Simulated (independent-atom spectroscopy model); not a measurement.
**Photoelectron survey of RbSmS₂**

Material: RbSmS₂, density 4.394 g/cm³ (from a cell in the Crystallography Open Database). Simulated without chemical shifts from Dirac-Slater cross sections, dipole angular factors and TPP-2M paths; analyser transmission is flat. The TPP-2M gap parameter is set to 0, which shortens the paths if the solid is an insulator. At this photon energy non-dipole terms are ignored and TPP-2M is extrapolated. Listed are full shells bound by more than 14 eV, with kinetic energy above 150 eV and area above 1 % of the strongest (a doublet is listed only if both partners pass the cuts on binding and kinetic energy, and then whole if its stronger partner passes 1 %); Auger lines and the 2s levels of N, O and F are left out, and shallow levels are bands in real solids.

Input settings:

```yaml
task: "xps"
elements: ["Rb", "Sm", "S"]
counts: [1, 1, 2]
density: 4.394   # g/cm^3
photon_energy: 9251.7   # eV
source_analyser_angle: 54.7   # deg
valence_electrons: 22
tpp_gap_parameter: 0.0   # eV
```

Conditions: photon energy 9251.7 eV, 54.7° between source and analyser.

```tsv
binding energy (eV)	assignment	relative intensity
21.3	Sm 5p	2.1
37.4	Sm 5s	1.2
129.0	Sm 4d	6.1
230.9	S 2s	4.0
239.1	Rb 3p3/2	4.3
247.4	Sm 4p3/2	9.7
248.7	Rb 3p1/2	2.4
265.6	Sm 4p1/2	5.7
326.7	Rb 3s	5.9
347.2	Sm 4s	6.6
1083.4	Sm 3d5/2	16.6
1110.9	Sm 3d3/2	12.3
1419.8	Sm 3p3/2	40.4
1541.0	Sm 3p1/2	23.5
1723.0	Sm 3s	23.8
1804.0	Rb 2p3/2	24.9
1864.0	Rb 2p1/2	13.9
2065.0	Rb 2s	29.6
2472.0	S 1s	46.9
6716.0	Sm 2p3/2	100.0
7312.0	Sm 2p1/2	48.2
7737.0	Sm 2s	26.8
```
